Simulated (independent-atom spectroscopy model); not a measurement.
# X-ray reflectivity of Ru / SrTiO₃

Simulated: specular X-ray reflectivity by Parratt recursion with Névot-Croce roughness and Henke factors; no beam divergence or background; θ is the grazing angle of incidence, not 2θ. Photon energy 8047.8 eV; layers from the top.

| layer | density (g/cm³) | thickness (nm) | roughness of its top (nm) |
| --- | --- | --- | --- |
| Ru | 11.5 | 4.3 | 0.73 |
| SrTiO₃ | 5.12 | substrate | 0.18 |

(θ (°), log₁₀ R): (0.100, -0.02), (0.150, -0.03), (0.200, -0.04), (0.250, -0.05), (0.300, -0.09), (0.350, -0.29), (0.400, -0.46), (0.450, -0.61), (0.500, -0.76), (0.550, -0.92), (0.600, -1.08), (0.650, -1.26), (0.700, -1.44), (0.750, -1.64), (0.800, -1.86), (0.850, -2.10), (0.900, -2.37), (0.950, -2.69), (1.000, -3.08), (1.050, -3.61), (1.100, -4.58), (1.150, -4.96), (1.200, -4.05), (1.250, -3.71), (1.300, -3.55), (1.350, -3.46), (1.400, -3.42), (1.450, -3.42), (1.500, -3.45), (1.550, -3.51), (1.600, -3.58), (1.650, -3.67), (1.700, -3.78), (1.750, -3.90), (1.800, -4.03), (1.850, -4.18), (1.900, -4.33), (1.950, -4.46), (2.000, -4.58), (2.050, -4.66)

The reflectivity stays below one half from 0.4° on. Away from its ends the grid shows 1 minimum deeper than 0.02 in log₁₀ R, and log₁₀ R is -4.7 at 2.05°.
